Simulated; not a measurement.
IrW:
```yaml
crystal:
  lattice:
    - [2.74779, 0.00000, 0.00000]
    - [0.00000, 2.74779, 0.00000]
    - [0.00000, 0.00000, 3.89790]
  atoms:
    - { symbol: Ir, position: [0.00000, 0.00000, 0.00000] }
    - { symbol: W, position: [0.50000, 0.50000, 0.50000] }
```

Relaxed with PBEsol. Special points in fractions of this cell's reciprocal vectors: Γ (0.000, 0.000, 0.000); X (0.000, 0.500, 0.000); M (0.500, 0.500, 0.000); Z (0.000, 0.000, 0.500); R (0.000, 0.500, 0.500); A (0.500, 0.500, 0.500).

Problem. List the band energies nearest the Fermi level at these points for PBEsol with spin–orbit coupling in a plane-wave PAW code.

Solution. In eV from the Fermi level; about four levels below and three above (degenerate sets whole), none deeper than 8.9 eV; points with the same levels are listed once.

```json
[
 {"k": "Γ", "below": "-2.03 -2.03 -0.14 -0.14", "above": "0.70 0.70 2.21 2.21"},
 {"k": "X", "below": "-2.13 -2.13 -1.05 -1.05", "above": "0.53 0.53 2.24 2.24"},
 {"k": "M", "below": "-6.42 -6.42 -6.28 -6.28", "above": "1.56 1.56 1.88 1.88"},
 {"k": "Z", "below": "-1.35 -1.35 -0.74 -0.74", "above": "0.12 0.12 1.18 1.18"},
 {"k": "R", "below": "-1.67 -1.67 -0.37 -0.37", "above": "0.15 0.15 1.77 1.77"},
 {"k": "A", "below": "-2.90 -2.90 -1.66 -1.66", "above": "1.21 1.21 1.67 1.67"}
]
```

Space group P4/mmm (L1₀ or tetragonal B2). The start of the workflow was typed in or built on a structure type; neither database checked (COD, Materials Project) lists it. COD files the formula under space group No. 51, so this cell is another polymorph or a model. Its standing as an ambient phase is unchecked. The PBEsol relaxation kept the symmetry of its start; of distortions, only those at the zone centre were tested. The run is not spin-polarised.

Potentials: the earlier of the program's two PAW sets. The files were generated under PBE; for other functionals the program regenerates the frozen cores, and for LDA and PBEsol the local potential too.
